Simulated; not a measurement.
BiGaSe$_{3}$:
```xyz
5
Lattice="3.9991 0.0000 0.0000 -1.9995 3.4633 0.0000 0.0000 0.0000 40.0000" Properties=species:S:1:pos:R:3 pbc="T T F"
Se     1.9995     1.1544    16.5570
Ga     0.0000     0.0000    17.5837
Se     0.0000     0.0000    19.8977
Bi     0.0000     2.3089    21.8120
Se     1.9995     1.1544    23.4430
```
The layer is periodic in x and y and isolated along z.

Relaxed with r²SCAN+D4. Special points in fractions of this cell's reciprocal vectors: Γ (0.000, 0.000, 0.000); M (0.500, 0.000, 0.000); K (0.333, 0.333, 0.000).

Q: List the band energies nearest the valence-band maximum at these points for r²SCAN+D4 with spin–orbit coupling in a plane-wave PAW code.

A: In eV from the valence-band maximum; about four levels below and three above (degenerate sets whole), none deeper than 8.9 eV; points with the same levels are listed once.

```tsv
k	below	above
Γ	-0.48 -0.48 -0.31 -0.31	0.64 0.64 1.41 1.41
M	-1.02 -1.02 -0.73 -0.73	1.33 1.33 2.25 2.25
K	-1.29 -1.21 -0.45 -0.44	1.68 2.10 2.85
```

Space group P3m1 (polar In2Se3 (zinc-blende-like, planes Se-Ga-Se-Bi-Se)-type). The layer was typed in or built on a layer type; whether it exists free-standing was not checked. The r²SCAN+D4 relaxation kept the symmetry of its start; its stability against distortions is not shown here.

Potentials: the later of the program's two PAW sets.
